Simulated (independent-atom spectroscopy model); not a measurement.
Simulated: angle-resolved photoelectron peak ratio of a uniform film on a substrate, with effective attenuation lengths from TPP-2M inelastic mean free paths (nominal band gaps) corrected for elastic scattering by the single-scattering albedo, Dirac-Hartree-Slater cross sections, magic-angle geometry in the dipole approximation. Angles are from the surface normal. Film Au (17.73 g/cm³) on GaAs (5.32 g/cm³), photon energy 1486.7 eV, peaks Au 4d5/2 (film) and Ga 2p3/2 (substrate).

Attenuation lengths: 1.09 nm for the film peak in the film, 0.538 nm for the substrate peak in the film and 0.826 nm in the substrate.

Q: The model is R = R∞·[1 − exp(−d/(L_f cos θ))]/exp(−d/(L_s cos θ)), with L_f and L_s the lengths of the film and substrate peaks in the film, and R∞ = 1.793 the ratio of the two bulk signals. How thick is the film?

| emission angle (°) | film/substrate ratio |
| --- | --- |
| 0 | 17.5 |
| 10 | 18.4 |
| 20 | 21.3 |
| 30 | 28.0 |
| 40 | 43.6 |
| 45 | 59.6 |
| 50 | 89.0 |
| 55 | 150 |

A: d = 1.4 nm. At normal emission 1 − exp(−d/L_f) = 0.722 and exp(−d/L_s) = 0.0740, which gives R ≈ 17.5.
